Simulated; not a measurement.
An ordered 4-atom cell of AgScSe2 on the rocksalt lattice (R-3m), relaxed with r2SCAN, was run under altered settings. All numbers are computed, without spin polarisation but where a row says otherwise.

```yaml
crystal:
  lattice:
    - [1.96538, 1.13471, 6.58209]
    - [-1.96538, 1.13471, 6.58209]
    - [0.00000, -2.26943, 6.58209]
  atoms:
    - { symbol: Ag, position: [0.00000, 0.00000, 0.00000] }
    - { symbol: Sc, position: [0.50000, 0.50000, 0.50000] }
    - { symbol: Se, position: [0.24338, 0.24338, 0.24338] }
    - { symbol: Se, position: [0.75662, 0.75662, 0.75662] }
```

The base run's other keys:
```yaml
kpoints:
  mp_grid: { grid: [4, 4, 4] }
hamiltonian:
  xc: hse06
scf:
  occupations: { method: fixed }
  n_extra_bands: 5
```

It takes 18 iterations with 1737 plane waves at 420 eV and 13 k points, and leaves a mean stress of +0.28 GPa. The gap over this mesh is 1.917 eV. It ran on 4 threads of Intel(R) Xeon(R) 6975P-C (Granite Rapids) (shared host).

Outcomes, with energy and stress as changes against the base:
```csv
setting,outcome,ΔF (meV/atom),Δ mean stress (GPa),gap on the mesh (eV),iterations,wall time
"PBE hybrid, exx coeff 0.3, unscreened",converged,–,-0.2,2.956,22,20 s
"PBE hybrid, exx coeff 1.0, omega 0.2078 1/Å",converged,–,-1.4,5.319,24,25 s
accuracy: low,converged,0.0,0.0,1.917,18,18 s
```
A dash marks a value that wasn't obtained or can't be compared. Stress is positive in compression. The base took 21 s.

- PBE hybrid, exx coeff 0.3, unscreened. That is 30 % exact exchange, at all ranges, against HSE06's 25 % screened at 0.208 1/Å. The mean stress moves by -0.2 GPa and the gap on the mesh by +1.039 eV (to 2.956). Totals of different functionals aren't comparable.
- PBE hybrid, exx coeff 1.0, omega 0.2078 1/Å. That is 100 % exact exchange, screened with ω = 0.2078 1/Å, against HSE06's 25 % screened at 0.208 1/Å. The mean stress moves by -1.4 GPa and the gap on the mesh by +3.402 eV (to 5.319). Totals of different functionals aren't comparable.

Within 1 meV an atom, 0.1 GPa and 0.005 eV of the base stay: accuracy: low.

The runs are scalar-relativistic, without spin-orbit coupling.

The program warns that its thresholds are loose for a hybrid's stress.
